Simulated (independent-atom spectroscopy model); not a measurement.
Simulated ion backscattering from a thin film (Rutherford cross sections with L'Ecuyer screening, mean atomic weights, no energy loss or resonances); ideal resolution, and atoms about as light as the ion give no peak. Conditions: 0.1 MeV ¹H ions, scattering angle 120°.

Problem. Which composition gives this spectrum?

```
energy (keV)  relative intensity
        77.7                 1.2
        80.6                 3.3
        91.8                 9.7
        97.8               100.0
```

In this model the signal per atom, relative to the largest, is 0.0123 for the peak at 77.7, 0.0167 for the peak at 80.6, 0.0975 for the peak at 91.8, 1.00 for the peak at 97.8.

A. La₂CN₃Cl
B. LaCN₂Cl
C. La₂C₂NCl
D. La₂C₂N₃Cl

Solution. B. Assignments: 77.7 C, 80.6 N, 91.8 Cl, 97.8 La. Intensity over signal per atom gives C 1.2/0.0123 ≈ 100, N 3.3/0.0167 ≈ 200, Cl 9.7/0.0975 ≈ 100, La 100.0/1.00 ≈ 100, in the ratio 1 : 2 : 1 : 1.
